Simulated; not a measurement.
ZnCdS2 in space group P3m1 (No. 156; Zn on 1a, Cd on 1b, S on 1b, S on 1a) at seven volumes, DFT-PBEsol with PAW potentials, shape and atoms relaxed at each. One row is withheld.

```csv
V (Å³/atom),P (GPa),gap on the k-mesh (eV)
19.891,7.73,1.53
20.547,4.72,1.46
21.202,?,?
21.858,0.00,1.33
22.514,-1.85,1.26
23.170,-3.43,1.19
23.825,-4.76,1.13
```

Problem. Fit the shown pressures and predict the withheld one.

Solution. P = (3/2)B₀(x^(7/2) − x^(5/2))[1 + (3/4)(B′ − 4)(x − 1)] with x = (V₀/V)^(2/3). Least squares on the six rows gives V₀ = 21.857 Å³/atom, B₀ = 66.7 GPa, B′ = 4.37. At V = 21.202, x = 1.0205 and P = 2.17 GPa. The run itself gave 2.17 GPa.

Problem. Do the same for the gap.

Solution. A parabola in y = ln(V/V₀) gives E_g = 1.33 + (-2.2)y + (-1)y² eV; at y = -0.0304 that is 1.39 eV. The run gave 1.39 eV.

The first step of the workflow began from a Materials Project structure, measured or hypothetical; the Crystallography Open Database copy checked does not list it. Its standing as an ambient phase is unchecked. The cell was relaxed with PBEsol under the symmetry of its start; of distortions, only those at the zone centre were tested. Spin–orbit coupling is left out wherever it is not named.

Potentials: the later of the program's two PAW sets.
